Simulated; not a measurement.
BeSnN$_{2}$:
```
CELL_PARAMETERS angstrom
      5.50085     0.00000     0.00000
      0.00000     6.23552     0.00000
      0.00000     0.00000     5.10086
ATOMIC_POSITIONS crystal
  Sn 0.60357 0.87767 0.99644
  Sn 0.39643 0.12233 0.49644
  Sn 0.89643 0.37767 0.49644
  Sn 0.10357 0.62233 0.99644
  Be 0.07475 0.12444 0.99956
  Be 0.92525 0.87556 0.49956
  Be 0.42525 0.62444 0.49956
  Be 0.57475 0.37556 0.99956
  N  0.60317 0.85281 0.40362
  N  0.39683 0.14719 0.90362
  N  0.89683 0.35281 0.90362
  N  0.10317 0.64719 0.40362
  N  0.55277 0.39852 0.34640
  N  0.44723 0.60148 0.84640
  N  0.94723 0.89852 0.84640
  N  0.05277 0.10148 0.34640
```

Relaxed with r²SCAN.

Task: Give charges and volumes of the independent atoms from Bader basins, DFT-r²SCAN with PAW potentials.

Result: 

```tsv
atom	Bader charge (e)	Bader volume (Å³)
Sn1	+1.99	13.1
Be5	+1.73	1.6
N9	-1.85	14.7
N13	-1.86	14.4
```

Space group Pna2_1. The start of the workflow was typed in or built on a structure type; neither database checked (COD, Materials Project) lists it. Whether it is the stable phase at ambient conditions was not checked. The cell was relaxed with r²SCAN under the symmetry of its start; whether a distortion lowers the energy is not shown. Scalar-relativistic: spin–orbit coupling is off unless named, which matters more the heavier the elements.

Potentials: the earlier of the program's two PAW sets. The files were generated under PBE; for other functionals the program regenerates the frozen cores, and for LDA and PBEsol the local potential too.
